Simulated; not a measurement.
Phonons of a relaxed structure of Ru by density-functional perturbation theory (low response-accuracy setting, no LO–TO term) at Γ and zone-boundary points with q components 0 or ½ of the primitive reciprocal vectors. All values below come from r2SCAN (plane waves to 500 eV, PAW, scalar-relativistic). Γ-centred k-mesh 20×20×12, Fermi–Dirac smearing 0.05 eV. The values are rounded to 5 cm⁻¹; in metals and narrow-gap cells they move by 10 % and more with mesh and smearing.

```
CELL_PARAMETERS angstrom
      2.70581     0.00000     0.00000
     -1.35291     2.34330     0.00000
      0.00000     0.00000     4.26228
ATOMIC_POSITIONS crystal
  Ru 0.33333 0.66667 0.75000
  Ru 0.66667 0.33333 0.25000
```

Space group P6₃/mmc (No. 194), hcp (Mg type).

```csv
q,wavenumbers (cm⁻¹; i marks imaginary)
Γ,"0 (×3), 200 (×2), 260"
"M (½, 0, 0)","135, 175, 180, 210 (×2), 220"
"A (0, 0, ½)","140 (×4), 215 (×2)"
"L (½, 0, ½)","160 (×2), 180 (×2), 250 (×2)"
```

Question: What do these wavenumbers say about the structure?

Answer: No instability shows at these points (nothing beyond 15i cm⁻¹, the threshold used here). Other wavevectors were not sampled, so this does not prove stability.

No spin polarisation in the result.
